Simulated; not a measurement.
Ta₂F₂N:
```xyz
5
Lattice="2.8702 0.0000 0.0000 -1.4351 2.4856 0.0000 0.0000 0.0000 38.0000" Properties=species:S:1:pos:R:3 pbc="T T F"
F      0.0000     1.6571    15.9991
Ta     1.4351     0.8285    17.5309
N      0.0000     0.0000    19.0000
Ta     0.0000     1.6571    20.4691
F      1.4351     0.8285    22.0009
```
The layer is periodic in x and y and isolated along z.

Relaxed with PBE.

Q: All from the unnamed program at the PBE level (PAW), unless another level is named. Give the electronic character.

A: metallic.

Q: Predict the work function.

A: 4.85 eV.

Q: Predict the gap with spin–orbit coupling.

A: none.

Space group P-3m1 (M2XT2 MXene (fcc sites)-type). The layer was typed in or built on a layer type; whether it exists free-standing was not checked. The PBE relaxation kept the symmetry of its start; whether a distortion lowers the energy is not shown. The workflow began spin-polarised and lost its moments. Spin–orbit coupling is left out wherever it is not named.

Potentials: the later of the program's two PAW sets.
